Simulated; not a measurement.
A plane-wave DFT run (scalar-relativistic PAW potentials unless the input names others): input and command.

```yaml
crystal:
  lattice:
    - [5.4389048211, 0.0, 0.0]
    - [0.0, 5.4389048211, 0.0]
    - [0.0, 0.0, 5.4389048211]
  atoms:
    - { symbol: Ta, position: [0.25, 0.25, 0.25] }
    - { symbol: Ta, position: [0.25, 0.75, 0.75] }
    - { symbol: Ta, position: [0.75, 0.75, 0.25] }
    - { symbol: Ta, position: [0.75, 0.25, 0.75] }
    - { symbol: Br, position: [0.0, 0.0, 0.0] }
    - { symbol: Br, position: [0.5, 0.5, 0.5] }
basis:
  ecutwfc: 420
kpoints:
  mp_grid: { grid: [8, 8, 8] }
hamiltonian:
  xc: gga
scf:
  occupations: { method: gaussian, width: 0.1 }
  max_iter: 60
output:
  forces: true
  eigenvalues: true
  stress: true
```

```bash
dft run input.yaml --threads 1 --pin off --max-ram 2560MiB --backend cpu --events-out ev --progress --plain --runs-dir out
```

Will this input run?

The program refuses it, because of an unknown functional (hamiltonian.xc: "pbe" → "gga"). With the sound run's settings it is accepted.

Abridged log:
```
Error: YAML parse error: error: line 18 column 7: hamiltonian.xc: unknown variant `gga`, expected one of `lda`, `lda-pw`, `pw92`, `pbe`, `pbesol`, `rpbe`, `revpbe`, `blyp`, `pbe0`, `revpbe0`, `b3lyp`, `b3lyp5`, `hse06`, `wpbeh`, `hiss`, `lc_wpbe`, `cam_b3lyp`, `hf`, `r2scan`, `r2scanh`, `r2scan0`, `r2scan50`
  --> <input>:18:7
   |
16 |   mp_grid: { grid: [8, 8, 8] }
17 | hamiltonian:
18 |   xc: gga
   |       ^ hamiltonian.xc: unknown variant `gga`, expected one of `lda`, `lda-pw`, `pw92`, `pbe`, `pbesol`, `rpbe`, `revpbe`, `blyp`, `pbe0`, `revpbe0`, `b3lyp`, `b3lyp5`, `hse06`, `wpbeh`, `hiss`, `lc_wpbe`, `cam_b3lyp`, `hf`, `r2scan`, `r2scanh`, `r2scan0`, `r2scan50`
19 | scf:
20 |   occupations: { method: gaussian, width: 0.1 }
   |
```